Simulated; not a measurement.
CuCl (zinc blende, space group No. 216) at seven volumes, r²SCAN in a plane-wave PAW code, scaled uniformly. One row is withheld.

```
V (Å³/atom)  P (GPa)  gap on the k-mesh (eV)
-----------  -------  ----------------------
17.489          6.81                    1.20
18.065          4.11                    1.11
18.642             ?                       ?
19.218          0.00                    0.97
19.795         -1.56                    0.91
20.371         -2.86                    0.85
20.948         -3.94                    0.80
```

**Question.** Fit the shown pressures and predict the withheld one.

**Answer.** P = (3/2)B₀(x^(7/2) − x^(5/2))[1 + (3/4)(B′ − 4)(x − 1)] with x = (V₀/V)^(2/3). Least squares on the six rows gives V₀ = 19.217 Å³/atom, B₀ = 56.8 GPa, B′ = 5.08. At V = 18.642, x = 1.0205 and P = 1.86 GPa. The run itself gave 1.87 GPa.

**Question.** Do the same for the gap.

**Answer.** A parabola in y = ln(V/V₀) gives E_g = 0.97 + (-2.2)y + (3)y² eV; at y = -0.0304 that is 1.04 eV. The run gave 1.04 eV.

Space group F-43m (zinc blende). The r²SCAN relaxation kept the symmetry of its start; phonons on a q-mesh show no instability. No spin polarisation was allowed.

Potentials: the later of the program's two PAW sets.
